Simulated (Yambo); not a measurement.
Yambo run on a free-standing SnF4 monolayer (symmetry P4/mmm, slab cell 16.8 Å high). The wavefunctions come from this Quantum ESPRESSO step (PBE, PseudoDojo stringent norm-conserving files, scalar-relativistic):

```
&CONTROL
  calculation = 'nscf'
  pseudo_dir = './pseudo'
  outdir = './out'
/
&SYSTEM
  ibrav = 0
  nat = 5
  ntyp = 2
  ecutwfc = 102.0
  ecutrho = 408.0
  occupations = 'fixed'
  force_symmorphic = .true.
  nbnd = 190
  assume_isolated = '2D'
/
&ELECTRONS
  conv_thr = 5e-09
  diago_full_acc = .true.
  diago_thr_init = 1e-08
/
ATOMIC_SPECIES
F 18.9984 F.upf
Sn 118.7100 Sn.upf
CELL_PARAMETERS angstrom
  4.119069698000   0.000000000000   0.000000000000
  0.000000000000   4.119069698000   0.000000000000
  0.000000000000   0.000000000000  16.800000000000
ATOMIC_POSITIONS crystal
F   0.000000000000   0.000000000000   0.111753051100
F   0.500000000000   0.000000000000   0.000000000000
F   0.000000000000   0.500000000000   0.000000000000
F   0.000000000000   0.000000000000  -0.111753051100
Sn   0.000000000000   0.000000000000   0.000000000000
K_POINTS automatic
4 4 1 0 0 0
```

Yambo input:

```
rim_cut
gw0
dyson
el_el_corr
HF_and_locXC
ppa
em1d
rim_w
RandQpts= 1000000
RandGvec= 2 Ry
CUTGeo= "slab z"
EXXRLvcs= 102 Ry
VXCRLvcs= 408 Ry
Chimod= "HARTREE"
% BndsRnXp
 5 | 189 |
%
NGsBlkXp= 8 Ry
% LongDrXp
 1.0 | 1.0 | 0.0 |
%
RandGvecW= 618 mRy
PPAPntXp= 27.2114 eV
% GbndRnge
 1 | 189 |
%
GTermKind= "BG"
DysSolver= "n"
ExtendOut
% QPkrange
 1 | 1 | 25 | 26 |
 3 | 3 | 25 | 26 |
 6 | 6 | 25 | 26 |
%
```

k points by index: 1 = Γ, 3 = X, 6 = M.

The o-*.qp file then holds:

```
#    K-point    Band    Eo [eV]    E [eV]    E-Eo [eV]    Vxc [eV]    Vnlxc [eV]    Sc|Eo [eV]    Sc|E [eV]    dSc/dw|Eo [eV]    Re(Z)    Im(Z)
#
    1    25    -0.180068    -2.885676    -2.705607    -22.02634    -30.01606    4.636823    5.284111    -6.509555    0.806955    -0.001453
    1    26    4.182508    6.691172    2.508664    -18.11716    -13.90212    -1.339225    -1.706380    -3.982458    0.872331    -0.739009E-3
    3    25    -0.013578    -2.675564    -2.661986    -22.45270    -30.37566    4.633859    5.260980    -6.410124    0.809342    -0.001367
    3    26    6.058335    9.057161    2.998826    -19.41172    -14.09094    -1.860383    -2.321961    -4.187933    0.866616    -0.002484
    6    25    0.000000    -2.652597    -2.652597    -22.50328    -30.43075    4.649003    5.274869    -6.419929    0.809106    -0.001366
    6    26    7.815964    11.26079    3.444829    -20.57281    -14.29614    -2.293169    -2.831840    -4.254774    0.864778    -0.001920
```
(The two width columns are left out.) Convergence of these settings isn't established.

Spin-orbit coupling is not included.

Geometry relaxed with PBEsol.

This is a model layer cut from the bulk structure; whether it is stable on its own was not checked.
